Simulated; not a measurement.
BaTiO₃:
```cif
data_BaO3Ti
_chemical_formula_sum 'Ba1 Ti1 O3'
_space_group_name_H-M_alt 'Pm-3m'
_space_group_IT_number 221
_space_group_name_Hall '-P 4 2 3'
_cell_length_a 3.97020
_cell_length_b 3.97020
_cell_length_c 3.97020
_cell_angle_alpha 90.000
_cell_angle_beta 90.000
_cell_angle_gamma 90.000
loop_
_atom_site_label
_atom_site_type_symbol
_atom_site_symmetry_multiplicity
_atom_site_Wyckoff_symbol
_atom_site_fract_x
_atom_site_fract_y
_atom_site_fract_z
_atom_site_occupancy
Ba1 Ba 1 b 0.50000 0.50000 0.50000 1
Ti1 Ti 1 a 0.00000 0.00000 0.00000 1
O1 O 3 d 0.00000 0.00000 0.50000 1
```

Relaxed with PBEsol.

Q: Give the optical modes at the zone centre with their infrared activity from DFPT, DFT-PBEsol with PAW potentials.

A: Transverse frequencies, without the LO–TO term; a row sums one degenerate level.

```csv
ω (cm⁻¹),degeneracy,IR ((D/Å)²/amu),activity,symmetry
189i,3,253.17,IR,T1u
172,3,6.54,IR,T1u
280,3,0.00,IR-inactive,T2u
467,3,8.18,IR,T1u
```

Q: How high does the top mode go among those that the LO–TO term moves?

A: 659 cm⁻¹ for q along x.

This is a known high-temperature phase of the composition, computed here at zero pressure and temperature. The cell was relaxed with PBEsol under the symmetry of its start. At this level the phase is dynamically unstable (imaginary phonons). No spin polarisation was allowed. Spin–orbit coupling is left out wherever it is not named.

Potentials: the earlier of the program's two PAW sets. The files were generated under PBE; for other functionals the program regenerates the frozen cores, and for LDA and PBEsol the local potential too.
